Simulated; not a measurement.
**SbPd$_{3}$: settings compared**

The input file (plane waves):

```yaml
crystal:
  lattice:
    - [2.816949, 0.0, 0.0]
    - [0.0, 4.922595, 0.0]
    - [0.0, 0.0, 4.541035]
  atoms:
    - { symbol: Sb, position: [0.0, 0.0, 0.0] }
    - { symbol: Pd, position: [0.5, 0.5, 0.0] }
    - { symbol: Pd, position: [0.0, 0.65, 0.5] }
    - { symbol: Pd, position: [0.5, 0.17, 0.5] }
  symmetry: { tolerance: 0.0003 }
kpoints:
  mp_grid: { grid: [6, 4, 4], shift: [0, 0, 0] }
magnetization:
  spin_polarized: false
scf:
  occupations: { method: fermi_dirac, width: 0.0688 }
hamiltonian:
  pseudopotentials: { kind: paw }
  xc: r2scan
basis:
  ecutwfc: 500
output:
  forces: true
  stress: true
  eigenvalues: true
relax:
  max_steps: 40
  cell: {}
```

Run with:

```bash
dft run input.yaml --threads 1 --pin off --max-ram 2560MiB --backend cpu --events-out ev --progress --plain --runs-dir out
```

Origin of the cell: a known structure type with other elements, at an estimated volume, so it need not be a known compound.

Output of this run (shortened):

```
SCF iter   1: F=—  HF=-27457.166867 eV  Δρ=1.79e-2  dr2=1.83e-1  dr2_τ=2.14e-2  defer=7
SCF iter   2: F=—  HF=-27457.176313 eV  Δρ=8.05e-3  dr2=1.95e-2  dr2_τ=3.21e-3  defer=58
SCF iter   3: F=—  HF=-27457.176840 eV  Δρ=3.59e-3  dr2=6.67e-3  dr2_τ=4.31e-4  defer=58
SCF iter   4: F=—  HF=-27457.176649 eV  Δρ=9.89e-4  dr2=6.91e-4  dr2_τ=9.00e-5  defer=58
SCF iter   5: F=—  HF=-27457.176698 eV  Δρ=4.16e-4  dr2=8.84e-5  dr2_τ=6.12e-6  defer=58
SCF iter   6: F=—  HF=-27457.176768 eV  Δρ=1.28e-4  dr2=1.62e-5  dr2_τ=3.90e-7  defer=58
SCF iter   7: F=—  HF=-27457.176781 eV  Δρ=1.11e-4  dr2=9.27e-6  dr2_τ=8.62e-7  defer=58
SCF iter   8: F=—  HF=-27457.176780 eV  Δρ=2.59e-5  dr2=3.85e-7  dr2_τ=1.71e-8  defer=58
SCF iter   9: F=-27457.176781 eV  HF=-27457.176781 eV  Δρ=6.50e-6  dr2=2.51e-8  dr2_τ=1.11e-9
relax step   1: F+E_penalty+E_count = -27457.176781 eV  Δ(F+E_penalty+E_count) = +0.000e0 eV  max|allowed force component| = 8.016e-1 eV/Å  Δτ_max = 0.0000 Å  P = +8.253 GPa  Ω = 62.969 Å³  ( […]
relax step   2: F+E_penalty+E_count = -27457.418778 eV  Δ(F+E_penalty+E_count) = -2.420e-1 eV  max|allowed force component| = 6.217e-2 eV/Å  Δτ_max = 0.0502 Å  P = -1.157 GPa  Ω = 66.369 Å³ […]
relax step   3: F+E_penalty+E_count = -27457.503965 eV  Δ(F+E_penalty+E_count) = -8.519e-2 eV  max|allowed force component| = 1.328e-1 eV/Å  Δτ_max = 0.0206 Å  P = -0.086 GPa  Ω = 66.017 Å³ […]
relax step   4: F+E_penalty+E_count = -27457.557738 eV  Δ(F+E_penalty+E_count) = -5.377e-2 eV  max|allowed force component| = 5.553e-2 eV/Å  Δτ_max = 0.0656 Å  P = -0.704 GPa  Ω = 66.436 Å³ […]
relax step   5: F+E_penalty+E_count = -27457.573792 eV  Δ(F+E_penalty+E_count) = -1.605e-2 eV  max|allowed force component| = 5.495e-2 eV/Å  Δτ_max = 0.0398 Å  P = +0.017 GPa  Ω = 66.283 Å³ […]
[… 12 lines left out …]
relax step  18: F+E_penalty+E_count = -27457.777073 eV  Δ(F+E_penalty+E_count) = -2.835e-3 eV  max|allowed force component| = 1.563e-3 eV/Å  Δτ_max = 0.0029 Å  P = -0.012 GPa  Ω = 65.122 Å³ […]
relax step  19: F+E_penalty+E_count = -27457.777106 eV  Δ(F+E_penalty+E_count) = -3.348e-5 eV  max|allowed force component| = 4.438e-4 eV/Å  Δτ_max = 0.0003 Å  P = +0.015 GPa  Ω = 65.111 Å³ […]
relax step  20: F+E_penalty+E_count = -27457.779334 eV  Δ(F+E_penalty+E_count) = -2.228e-3 eV  max|allowed force component| = 4.403e-4 eV/Å  Δτ_max = 0.0000 Å  P = +0.003 GPa  Ω = 65.111 Å³  stress off target by 6.75e-2 GPa […]
relax step  21: F+E_penalty+E_count = -27457.779353 eV  Δ(F+E_penalty+E_count) = -1.876e-5 eV  max|allowed force component| = 4.337e-5 eV/Å  Δτ_max = 0.0001 Å  P = +0.003 GPa  Ω = 65.112 Å³ […]
relax step  22: F+E_penalty+E_count = -27457.779320 eV  Δ(F+E_penalty+E_count) = +3.311e-5 eV  max|allowed force component| = 4.100e-5 eV/Å  Δτ_max = 0.0000 Å  P = +0.002 GPa  Ω = 65.112 Å³  stress off target by 1.02e-2 GPa […]
SCF 22 converged in 6 iterations: F = -27457.779320 eV  dr2 = 6.15e-12
basis re-selected at this cell: Δ(F+E_penalty+E_count) = +3.311e-5 eV, ΔP = -0.000 GPa vs the last step (what re-selecting the basis moved, of the pressure what is left beyond the Pulay corre […]
SCF converged after 6 iterations
Free energy (F): -27457.779320 eV
Harris-Foulkes:  -27457.779320 eV  (|F-HF|=2.18e-11)
Internal energy: -27457.730026 eV  (E = F + TS)
E sigma→0 (E₀):  -27457.754673 eV
Entropy (-TS):   -0.049293 eV (-12.323 meV/atom)
Fermi energy:    18.934272 eV
--- Per-component energies (eV) ---
  E_band       = -584.075013
  E_kinetic    = 1757.341154
  E_local      = -6756.873049  (includes V_loc(G=0)·N_el)
  E_nonlocal   = 1020.288264
  E_hartree    = 2848.431622
  E_xc         = -609.422499
  E_vxc        = -802.542010  (∫ρ·V_xc dr)
  E_paw        = -15923.056351  (= ΣΔE_a)
  E_vpaw       = -1557.703231  (= ΣTr[D̂ρ^β])
  E_aug_tail   = 0.000317  (compensation charges beyond the density's cutoff)
  E_vtau       = 58.550296  (kinetic-family band-sum trace: ∫τ·v_τ [+ j·A + Jᵃ·Aᵃ] dr)
  E_ewald      = -9793.589263
  E_core_change = -0.850223  (= ΣΔE_core)
  E_smearing   = -0.049293  (= −TS)
  Σ components = -27457.779320   (vs F -27457.779320, Δ=0.00e0)
--- Forces (eV/Å), atoms counted from 1 ---
  atom   1  Sb    -0.000000    -0.000023     0.000000
  atom   2  Pd     0.000000     0.000039     0.000000
  atom   3  Pd    -0.000000    -0.000032    -0.000000
  atom   4  Pd     0.000000     0.000008     0.000000
  max |Σ_I F_I| component: 7.77e-6 eV/Å
--- Stress (GPa, compression-positive) ---
        0.010239      -0.000000       0.000000
       -0.000000      -0.001524       0.000000
        0.000000       0.000000      -0.001379
  P = ⅓ Tr σ = 0.0024 GPa (0.024 kbar)
--- Relaxed structure (19 steps of the walk, 17 accepted, 3 SCFs on fresh bases) ---
  F+E_penalty+E_count = -27457.779320 eV   max|allowed force component| = 4.100e-5 eV/Å   (the final SCF, on the basis selected at the relaxed cell)
  cell:  # Å, volume = 65.1119 Å³
    - [3.999980, 0.0, 0.0]
    - [0.0, 4.034611, 0.0]
    - [0.0, 0.0, 4.034602]
  atoms:
    - { symbol: Sb, position: [0.0, 0.080001, 0.0] }
    - { symbol: Pd, position: [0.500000, 0.579997, 0.0] }
    - { symbol: Pd, position: [0.0, 0.580002, 0.5] }
    - { symbol: Pd, position: [0.500000, 0.079999, 0.5] }
```

The same input was run again with these changes:

1. `hamiltonian.xc` r2scan → rpbe; `scf.occupations.method` fermi_dirac → cold; `scf.occupations.width` 0.0688 → 0.1
2. `scf.initial_density.chi_scale` default → 0.0; `scf.eigensolver.kind` default → davidson; `magnetization` { spin_polarized: false } → { spin_polarized: true } (starts: flip); typed moments: none
3. `kpoints.mp_grid.grid` [6, 4, 4] → [2, 1, 1]; `basis.ecutwfc` 500 → "33.1 Ry"
4. `scf.max_iter` default → "yes please"

| run | end | SCF iterations | volume (Å³/atom) | max force component (eV/Å) | moment (μB) | ΔE(σ→0) (meV/atom) |
| --- | --- | --- | --- | --- | --- | --- |
| base | converged | 193 | 16.28 | 0.000 | – | 0 |
| 1 | converged | 135 | 17.12 | 0.000 | – | – |
| 2 | converged | 220 | 16.28 | 0.000 | 0.00 | 0.00 |
| 3 | converged | 70 | 17.23 | 0.000 | – | 238.11 |
| 4 | input refused | 0 | – | – | – | – |

Energies are compared only where functional, datasets, charge and starting cell are the same.

Run 3 relaxed to another structure than the base run, so its differences aren't those of the setting alone.

Not properties of the system: run 3 (too coarse or loose: `kpoints.mp_grid.grid` = [2, 1, 1]).

Caveats of the base run: no moments, though an odd count or open d shells may carry them; no spin-orbit coupling, though heavy elements are present; the k mesh is coarse if the cell is a metal; the relaxation held the start's symmetry, so the end may be a saddle point.

Run 1: forces of this functional can be a tenth off on datasets made under PBE.
Run 2: spin is on but no moment was typed.
Run 3: the cutoff lies below the datasets' advice.

The base run ran for 7.4 min on 1 thread of Intel(R) Xeon(R) Platinum 8259CL CPU @ 2.50GHz (Skylake/Cascade Lake), with other jobs on the host, peak memory 0.63 GiB, from the program's own first density.
